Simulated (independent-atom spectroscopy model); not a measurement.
**X-ray reflectivity of La₂O₃ / HfO₂ / PbS / Sn / SiC**

Calculated: specular X-ray reflectivity by Parratt recursion with Névot-Croce roughness and Henke factors; no beam divergence or background; θ is the grazing angle of incidence, not 2θ. Photon energy 8047.8 eV; layers from the top.

```tsv
layer	density (g/cm³)	thickness (nm)	roughness of its top (nm)
La₂O₃	6.14	2.77	0.32
HfO₂	9.44	1.9	0.3
PbS	7.06	7.04	0.16
Sn	6.86	2.13	0.71
SiC	3.21	substrate	0.71
```

```tsv
θ (°)	log₁₀ R
0.1	-0.03
0.15	-0.05
0.2	-0.07
0.25	-0.11
0.3	-0.19
0.35	-0.36
0.4	-0.73
0.45	-1.35
0.5	-1.68
0.55	-1.62
0.6	-1.71
0.65	-2.00
0.7	-2.53
0.75	-3.41
0.8	-3.45
0.85	-3.21
0.9	-3.40
0.95	-4.18
1	-4.41
1.05	-3.49
1.1	-3.20
1.15	-3.13
1.2	-3.21
1.25	-3.35
1.3	-3.43
1.35	-3.40
1.4	-3.34
1.45	-3.34
1.5	-3.41
1.55	-3.55
1.6	-3.74
1.65	-3.92
1.7	-4.04
1.75	-4.13
1.8	-4.25
1.85	-4.45
1.9	-4.75
1.95	-5.11
2	-5.25
2.05	-5.15
2.1	-5.07
2.15	-5.07
2.2	-5.09
2.25	-5.08
2.3	-5.06
2.35	-5.05
2.4	-5.08
2.45	-5.17
2.5	-5.31
2.55	-5.49
2.6	-5.68
2.65	-5.86
2.7	-6.02
2.75	-6.10
2.8	-6.06
2.85	-5.92
2.9	-5.75
2.95	-5.62
3	-5.52
3.05	-5.46
```

The reflectivity stays below one half from 0.35° on. Away from its ends the grid shows 7 minima deeper than 0.02 in log₁₀ R, and log₁₀ R is -5.5 at 3.05°.
